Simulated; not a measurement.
CmAgSi in the BaPtSb-type structure

Computed with an electronic-structure code (plane waves, PAW, 420 eV cutoff): PBE, scalar-relativistic, collinear spin, Γ-centred 10×10×10 mesh, 0.05 eV Gaussian smearing; PAW files: the program's generated set soft_2.

```
Cm Ag Si
1.0
     4.48243    0.00000    0.00000
    -2.24121    3.88189    0.00000
     0.00000    0.00000    3.66074
Cm Ag Si
1 1 1
Cartesian
  0.0000 0.0000 0.0000
  2.2412 1.2940 1.8304
  0.0000 2.5879 1.8304
```

The structure was built from a prototype; whether the compound forms in it isn't claimed.

Magnetic state: ferromagnetic, site spin moments Cm 6.84 μB.

The run above is the reference. The same cell was run again with other input settings; several of them aren't fit for production, so the rows show the settings' effect and aren't properties of the material.

```tsv
keys changed	outcome	ΔE (meV/atom)	P (GPa)	gap on the mesh (eV)	cell moment (μB)	largest force component (eV/Å)	SCF iterations	rough core-seconds	new warnings
none (reference)	converged	0.0	-0.1	metal	7.24	0.000	–	–	–
scf.occupations.width: 0.05 → null; scf.occupations.method: "gaussian" → "tetrahedron_uncorrected"	converged	9.3	0.0	metal	7.23	0.000	15	100	band table not solved further
scf.occupations.width: 0.05 → 0.15; accuracy: "low"	converged	0.0	-0.1	metal	7.20	0.000	11	80	–
scf.occupations.method: "gaussian" → "fermi_dirac"; scf.occupations.width: 0.05 → 0.3	converged	9.9	0.8	metal	6.95	0.000	12	90	–
scf.lower_state_search: "off"	converged	0.0	-0.1	metal	7.24	0.000	15	110	–
```

ΔE is the energy with the smearing extrapolated to zero. It is left out where the change alters the Hamiltonian or the spin treatment. The varied runs start from atomic densities (corrected by the program's trained start where that serves), with the default search for lower states unless a row changes it, while the reference went on from a saved state, so a magnet may end in another state whatever the setting.

Problem. What happens with these changes: scf.mixing.preconditioner: "none"; hamiltonian.pseudopotentials: {"kind": "nc"}?

Solution. outcome converged, P (GPa) -25.4, gap on the mesh (eV) metal, cell moment (μB) 6.97, largest force component (eV/Å) 0.000, SCF iterations 24, rough core-seconds 210, new warnings cutoff below recommended.

Other pseudopotential files need their own cutoff; where it is too low, pressure and moments show the cutoff and not the files.

3 further runs (cut off, refused for memory, with changed atoms or starts, or in doubt) are left out.

Of the reference: Without a U the 5f levels of Cm lie too near the Fermi level, so their share of the states there, and what hangs on it, is overstated. No spin–orbit coupling, a notable omission for heavy elements. The run wasn't fully tested for a lower electronic state. Site moments are of spin, integrated over atomic spheres.
